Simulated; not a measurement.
A starting guess for Os:

```xyz
2
Lattice="2.7400 0.0000 0.0000 -1.3700 2.3729 0.0000 0.0000 0.0000 4.3265" Properties=species:S:1:pos:R:3 pbc="T T T"
Os     0.0000     1.5819     3.2448
Os     1.3700     0.7910     1.0816
```

**Question.** What pressure does the unnamed program at the PBE+D3(BJ) level (PAW) find here?

**Answer.** -1.4 GPa.

**Question.** Cell and atoms are relaxed under the start's symmetry. What changes?

**Answer.** The volume shrinks by 0.3 % and the energy changes by 0 meV/atom; space group P6_3/mmc. Structure at the end of this first relaxation, on a 14×14×8 k-mesh:
```xyz
2
Lattice="2.7375 0.0000 0.0000 -1.3688 2.3708 0.0000 0.0000 0.0000 4.3195" Properties=species:S:1:pos:R:3 pbc="T T T"
Os     0.0000     1.5805     3.2396
Os     1.3688     0.7903     1.0799
```

The cell was relaxed with PBE+D3(BJ) under the symmetry of its start. The run is not spin-polarised. The pairwise dispersion correction was not fitted to metals. Spin–orbit coupling is left out wherever it is not named.

Potentials: the later of the program's two PAW sets.
